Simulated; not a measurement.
Nb2OTe2:
```
CELL_PARAMETERS angstrom
      4.16574     0.00000     0.00000
      0.00000     4.16574     0.00000
      0.00000     0.00000    34.00000
ATOMIC_POSITIONS crystal
  O  0.00000 0.00000 0.50000
  Nb 0.50000 0.00000 0.50000
  Nb 0.00000 0.50000 0.50000
  Te 0.50000 0.50000 0.56028
  Te 0.50000 0.50000 0.43972
```
Free-standing layer in the xy plane with vacuum along z and no interaction between images.

Relaxed with PBE.

Problem. All from PBE in a plane-wave PAW code, unless another level is named. Give the electronic character.

Solution. metallic.

Problem. Predict the work function.

Solution. 4.41 eV.

Problem. Give the gap with spin–orbit coupling.

Solution. none.

Space group P4/mmm (V2Se2O-type). The layer was typed in or built on a layer type; whether it exists free-standing was not checked. The PBE relaxation kept the symmetry of its start. At this level the flat layer is dynamically unstable (imaginary phonons). The workflow began spin-polarised and lost its moments. Spin–orbit coupling is left out wherever it is not named.

Potentials: the later of the program's two PAW sets.
